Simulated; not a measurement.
Ag (fcc (Cu type)), relaxed and computed with several functionals (plane waves, PAW). Much of their spread follows the volume that each gives.

```json
[
 {"functional": "PBE", "V (Å³/atom)": "17.85", "B₀ by P(V) fit (GPa)": "90.1"},
 {"functional": "LDA", "V (Å³/atom)": "16.03", "B₀ by P(V) fit (GPa)": "138"},
 {"functional": "PBEsol", "V (Å³/atom)": "16.65", "B₀ by P(V) fit (GPa)": "118"},
 {"functional": "r²SCAN", "V (Å³/atom)": "17.29", "B₀ by P(V) fit (GPa)": "?"}
]
```

Question: Fit a straight line to ln B₀ against ln V and predict the withheld value.

Answer: Least squares on the 3 shown rows: ln B₀ = -3.95 × ln V + (15.884), with a scatter of 0 %. For r²SCAN this gives 102. The run itself gave 102, within the scatter.

All cells were relaxed under the symmetry of their starts (and spin orders); stability against distortions was not tested throughout. Rows with no word on spin ran without spin polarisation. Spin–orbit coupling is left out wherever it is not named.

Potentials: the earlier of the program's two PAW sets. The files were generated under PBE; for other functionals the program regenerates the frozen cores, and for LDA and PBEsol the local potential too.

The program is a plane-wave DFT code.
